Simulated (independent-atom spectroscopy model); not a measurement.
Angle-resolved photoemission from 2 nm Bi₂Se₃ on Si

Simulated: angle-resolved photoelectron peak ratio of a uniform film on a substrate, with effective attenuation lengths from TPP-2M inelastic mean free paths (nominal band gaps) corrected for elastic scattering by the single-scattering albedo, Dirac-Hartree-Slater cross sections, magic-angle geometry in the dipole approximation. Angles are from the surface normal. Film Bi₂Se₃ (6.13 g/cm³) on Si (2.33 g/cm³), photon energy 1486.7 eV, peaks Bi 4f7/2 (film) and Si 2s (substrate).

Attenuation lengths: 2.35 nm for the film peak in the film, 2.36 nm for the substrate peak in the film and 2.75 nm in the substrate.

The ratio is R = R∞·[1 − exp(−d/(L_f cos θ))]/exp(−d/(L_s cos θ)), with L_f and L_s the first two lengths and R∞ = 2.775 the ratio of the bulk signals, which holds the third.

```csv
emission angle (°),film/substrate ratio
0,3.71
10,3.79
20,4.07
30,4.61
40,5.62
45,6.43
50,7.60
55,9.39
```
